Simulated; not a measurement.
HfO₂ (P4_2/nmc), relaxed with PBE (plane waves, PAW): a = 3.6048 Å, b = 3.6048 Å, c = 5.2648 Å, α = 90.00°, β = 90.00°, γ = 90.00°.

| Item | Value |
|---|---|
| gap (eV) | 4.67 |
| ΔH_f (eV/atom) | -3.39 |
| B₀ by P(V) fit (GPa) | 165 |
| electron conductivity mass (mₑ) | 0.93 |

### Question
The same phase is relaxed and computed with LDA in the same code. What are the cell and these values now?

### Answer
a = 3.537 Å, b = 3.537 Å, c = 5.103 Å, α = 90.00°, β = 90.00°, γ = 90.00°.

- gap (eV): 4.49
- ΔH_f (eV/atom): -3.63
- B₀ by P(V) fit (GPa): 214
- electron conductivity mass (mₑ): 0.82

Not the usual ambient phase: HfO2, P4_2/nmc (Hf on 2a, O on 4d). All cells were relaxed under the symmetry of their starts (and spin orders); stability against distortions was not tested throughout. Rows with no word on spin ran without spin polarisation. Spin–orbit coupling is left out wherever it is not named.

Potentials: the earlier of the program's two PAW sets. The files were generated under PBE; for other functionals the program regenerates the frozen cores, and for LDA and PBEsol the local potential too.

The program is a plane-wave DFT code.

Formation energies count from the lowest solids of the elements computed at the same level, not from gases.
